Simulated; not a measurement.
CaZrN2:
Space group Pna2₁ (No. 33); a = 6.5431 Å, b = 8.0056 Å, c = 4.8095 Å, α = 90.00°, β = 90.00°, γ = 90.00°

```json
[
 {"atom": "Ca", "site": "4a", "symmetry": "1", "x": "0.4222", "y": "0.1194", "z": "0.4477"},
 {"atom": "Zr", "site": "4a", "symmetry": "1", "x": "0.0710", "y": "0.1273", "z": "0.9642"},
 {"atom": "N", "site": "4a", "symmetry": "1", "x": "0.0636", "y": "0.1067", "z": "0.4103"},
 {"atom": "N", "site": "4a", "symmetry": "1", "x": "0.1062", "y": "0.6524", "z": "0.4378"}
]
```

Relaxed at zero pressure with DFT-r²SCAN with PAW potentials.

Q: The volume is raised by 6 % and shape and atoms relax at that volume. What pressure results, and how do the axes share the change?

A: -3.1 GPa; a 0.1 %, b -1.7 %, c 7.7 %; the energy rises by 10 meV/atom.

Q: The gap sampled on the k-mesh is 2.25 eV before. And after?

A: 3.06 eV.

Q: Give the new structure.

A: 
Space group Pna2₁ (No. 33); a = 6.552 Å, b = 7.868 Å, c = 5.180 Å, α = 90.00°, β = 90.00°, γ = 90.00°

| atom | site | symmetry | x | y | z |
|---|---|---|---|---|---|
| Ca | 4a | 1 | 0.4166 | 0.1208 | 0.4598 |
| Zr | 4a | 1 | 0.0722 | 0.1273 | 0.9835 |
| N | 4a | 1 | 0.0612 | 0.1044 | 0.3829 |
| N | 4a | 1 | 0.1067 | 0.6507 | 0.4338 |

The phase is kept; no other phase was compared at this pressure.

Space group Pna2_1. The start of the workflow was typed in or built on a structure type; neither database checked (COD, Materials Project) lists it. Whether it is the stable phase at ambient conditions was not checked. Symmetry was held in the r²SCAN relaxation; its stability against distortions is not shown here. No spin polarisation was allowed. Spin–orbit coupling is left out wherever it is not named.

Potentials: the earlier of the program's two PAW sets. The files were generated under PBE; for other functionals the program regenerates the frozen cores, and for LDA and PBEsol the local potential too.
